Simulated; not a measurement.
B2CO:
```
B2CO
1.0
    2.64472     0.00000     0.00000
    0.00000     2.64472     0.00000
    0.00000     0.00000     3.65108
B C O
2 1 1
Direct
  0.00000   0.50000   0.22936
  0.50000   0.00000   0.77064
  0.00000   0.00000   0.00000
  0.50000   0.50000   0.50000
```

Cartesian axes are those of the cell as given.

Problem. Give the high-frequency dielectric tensor and the Born effective charge tensors of the independent atoms from DFPT, the unnamed program at the PBEsol level (PAW).

Solution. 
ε∞:
```
5.07  0.00  0.00
0.00  5.07  0.00
0.00  0.00  5.20
```
Z* of atom 1 (B), rows: field, columns: displacement, in e:
```
2.21  0.00  0.00
0.00  1.83  0.00
0.00  0.00  2.10
```
Z* of atom 3 (C), rows: field, columns: displacement, in e:
```
-2.04   0.00   0.00
 0.00  -2.04   0.00
 0.00   0.00  -1.83
```
Z* of atom 4 (O), rows: field, columns: displacement, in e:
```
-2.00   0.00   0.00
 0.00  -2.00   0.00
 0.00   0.00  -2.36
```

Space group P-4m2. The start of the workflow was typed in or built on a structure type; neither database checked (COD, Materials Project) lists it. Its standing as an ambient phase is unchecked. Symmetry was held in the PBEsol relaxation; whether a distortion lowers the energy is not shown.

Potentials: the earlier of the program's two PAW sets. The files were generated under PBE; for other functionals the program regenerates the frozen cores, and for LDA and PBEsol the local potential too.
